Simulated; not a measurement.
**FrCl (CsCl-type structure)**

Method: PBE, scalar-relativistic; no spin polarisation; PAW, 600 eV, 3×3×6 k-mesh, Gaussian smearing of 0.05 eV. The datasets are the program's generated set soft_2.

```cif
data_structure
_symmetry_space_group_name_H-M 'P 1'
_symmetry_Int_Tables_number 1
_cell_length_a 8.5861
_cell_length_b 8.5861
_cell_length_c 4.2931
_cell_angle_alpha 90.000
_cell_angle_beta 90.000
_cell_angle_gamma 90.000
_cell_volume 316.49
loop_
_atom_site_label
_atom_site_type_symbol
_atom_site_fract_x
_atom_site_fract_y
_atom_site_fract_z
_atom_site_occupancy
Fr1 Fr 0.00000 0.00000 0.00000 1
Cl1 Cl 0.25000 0.25000 0.50000 1
Fr2 Fr 0.00000 0.50000 0.00000 1
Cl2 Cl 0.25000 0.75000 0.50000 1
Fr3 Fr 0.50000 0.00000 0.00000 1
Cl3 Cl 0.75000 0.25000 0.50000 1
Fr4 Fr 0.50000 0.50000 0.00000 1
Cl4 Cl 0.75000 0.75000 0.50000 1
```

The start was a prototype's sites filled with these elements, not a measured cell.

The cell above (space group Pm-3m at a tolerance of 0.05 Å) comes from a relaxation within its symmetry on a finer mesh. All atoms were then moved at random (spread 0.05 Å) and the cell was relaxed without symmetry at fixed volume.

Problem. Does the structure survive?

Solution. Nothing lower is found: the energy ends within 0.1 meV/atom of the undisturbed cell, though at a tolerance of 0.05 Å the end reads as P4/nmm, so the landscape is flat or the relaxation stopped short. The test covers only distortions that fit this cell.

step (a selection, trial steps included), E − E(end) (meV/atom) and a bar:
```
        1        3.0 ##############################
        2        0.9 #########
        3        0.0 
        4        0.0
```

 Scalar-relativistic only: spin–orbit splittings of the heavy atoms' levels are missing.

Wall time of the runs with 8 atoms in the input, where recorded: PBE single point, 5.8 s; PBE fixed-volume relaxation, 68 s. They ran on 2 threads of AMD EPYC 9R45 (Zen 5). Launch command: `dft run input.yaml --threads 2 --pin off --max-ram 3072MiB --backend cpu --events-out ev --progress --plain --runs-dir out`. The times give a sense of scale, and aren't a controlled comparison. The hosts were shared, so the times are rough. The program was a development build.
